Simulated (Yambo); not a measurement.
Yambo run on a free-standing CdBr2 monolayer (symmetry P-3m1, slab cell 16.1 Å high). The wavefunctions are PBEsol (Quantum ESPRESSO, PseudoDojo norm-conserving, 102 Ry, with spin-orbit coupling) ones on a 6×6×1 mesh (34 occupied bands); a = b = 3.970 Å, c = 16.100 Å, α = β = 90.00°, γ = 120.00°.

Yambo input:

```
rim_cut
gw0
dyson
el_el_corr
HF_and_locXC
ppa
em1d
rim_w
RandQpts= 1000000
RandGvec= 2 Ry
CUTGeo= "slab z"
EXXRLvcs= 102 Ry
VXCRLvcs= 408 Ry
Chimod= "HARTREE"
% BndsRnXp
 9 | 134 |
%
NGsBlkXp= 5 Ry
% LongDrXp
 1.0 | 1.0 | 0.0 |
%
RandGvecW= 888 mRy
PPAPntXp= 27.2114 eV
% GbndRnge
 1 | 94 |
%
GTermKind= "BG"
DysSolver= "n"
ExtendOut
% QPkrange
 1 | 1 | 34 | 35 |
%
```

k points by index: 1 = Γ.

The o-*.qp file then holds:

```
#    K-point    Band    Eo [eV]    E [eV]    E-Eo [eV]    Vxc [eV]    Vnlxc [eV]    Sc|Eo [eV]    Sc|E [eV]    dSc/dw|Eo [eV]    Re(Z)    Im(Z)
#
    1    34    0.000000    -1.088009    -1.088009    -14.33798    -17.79046    2.116731    2.364477    -6.195266    0.814546    -0.001694
    1    35    3.179076    4.646007    1.466931    -10.94346    -7.063990    -2.151393    -2.412538    -4.843836    0.848889    -0.001345
```
(The two width columns are left out.) Convergence of these settings isn't established.

Geometry relaxed with PBEsol.

This is a model layer cut from the bulk structure; whether it is stable on its own was not checked.
